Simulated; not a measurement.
Cr3Si (A15 (Cr3Si type), Pm-3n) under volume change, r²SCAN (plane waves, PAW), scaled uniformly.

| V (Å³/atom) | E − E(relaxed) (meV/atom) | P (GPa) |
|---|---|---|
| 10.226 | 89.5 | 30.74 |
| 10.563 | 37.7 | 18.87 |
| 10.900 | 8.9 | 8.70 |
| 11.237 | 0.0 | 0.00 |
| 11.574 | 8.0 | -7.44 |
| 11.912 | 30.5 | -13.80 |
| 12.249 | 65.4 | -19.22 |

Q: What does a third-order Birch–Murnaghan fit give for V₀, B₀ and B′?

A: V₀ = 11.24 Å³/atom, B₀ = 267 GPa, B′ = 4.2.

The cell was relaxed with r²SCAN under the symmetry of its start; of distortions, only those at the zone centre were tested. The workflow began spin-polarised and lost its moments.

Potentials: the later of the program's two PAW sets.
